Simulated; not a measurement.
## RaCl2 in the fluorite structure

Level of theory: DFT, PBE, scalar-relativistic, no spin polarisation; plane waves to 600 eV with PAW datasets, 6×6×6 k-mesh, Gaussian smearing of 0.05 eV; PAW files: the program's generated set soft_2.

```yaml
crystal:
  lattice:
    - [0.00000, 3.78226, 3.78226]
    - [3.78226, 0.00000, 3.78226]
    - [7.56453, 7.56453, 0.00000]
  atoms:
    - { symbol: Ra, position: [0.00000, 0.00000, 0.00000] }
    - { symbol: Cl, position: [0.25000, 0.25000, 0.12500] }
    - { symbol: Cl, position: [0.75000, 0.75000, 0.37500] }
    - { symbol: Ra, position: [0.00000, 0.00000, 0.50000] }
    - { symbol: Cl, position: [0.25000, 0.25000, 0.62500] }
    - { symbol: Cl, position: [0.75000, 0.75000, 0.87500] }
```

The cell came from substitution into a structure type; whether the compound takes it is for experiment to say.

The cell above (space group Fm-3m at a tolerance of 0.05 Å) comes from a relaxation within its symmetry on a finer mesh. All atoms were then moved at random (spread 0.15 Å) and the cell was relaxed without symmetry at fixed volume.

Problem. What does it relax into?

Solution. Nothing lower is found: the energy ends 0.1 meV/atom over the undisturbed cell, though at a tolerance of 0.05 Å the end reads as R-3m, so the landscape is flat or the relaxation stopped short. The test covers only distortions that fit this cell.

step (a selection, trial steps included), E − E(end) (meV/atom) and a bar:
```
        1       92.5 ##############################
        2       18.1 ######
        3        0.0 
        4        0.0
```

 Scalar-relativistic only: spin–orbit splittings of the heavy atoms' levels are missing.

Wall-clock times with 6 atoms in the input, where recorded: PBE single point, 56 s; PBE fixed-volume relaxation, 12 min. They ran on 2 threads (processor not recorded). This isn't a like-for-like benchmark. The program was a development build.
